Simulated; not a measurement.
An input:

Input:
```yaml
crystal:
  lattice:
    - [3.0567711872, 0.0, 0.0]
    - [-1.5283855936, 2.6472415017, 0.0]
    - [0.0, 0.0, 41.0]
  periodic: [true, true, false]
  atoms:
    - { symbol: F, position: [0.0, 0.0, 0.4125585904] }
    - { symbol: Ti, position: [0.3333333333, 0.6666666667, 0.4426858987] }
    - { symbol: C, position: [0.6666666667, 0.3333333333, 0.4686212912] }
    - { symbol: Ti, position: [0.0, 0.0, 0.5] }
    - { symbol: C, position: [0.3333333333, 0.6666666667, 0.5313787088] }
    - { symbol: Ti, position: [0.6666666667, 0.3333333333, 0.5573141013] }
    - { symbol: F, position: [0.0, 0.0, 0.5874414096] }
kpoints:
  mp_grid: { grid: [24, 24, 1] }
hamiltonian:
  xc: r2scan
  dispersion: d4
  pseudopotentials: { kind: paw }
scf:
  occupations: { method: gaussian, width: 0.05 }
relax:
  f_tol: 0.002
  max_steps: 80
  cell: { stress_2d_tol: 0.01 }
output:
  eigenvalues: true
```

Question: How many symmetry operations and irreducible k-points will the run report?

Answer: 12 operations, 61 of 576 k-points.

Question: With a cutoff of 500 eV, how many plane waves at Γ?

Answer: 8549.

It took very roughly 6 core-minutes on shared server cores.

Space group P-3m1 (M3X2T2 MXene-type). The layer was typed in or built on a layer type; whether it exists free-standing was not checked. The r²SCAN+D4 relaxation kept the symmetry of its start; its stability against distortions is not shown here. No spin polarisation was allowed.

Potentials: the later of the program's two PAW sets.

The program is a plane-wave DFT code.
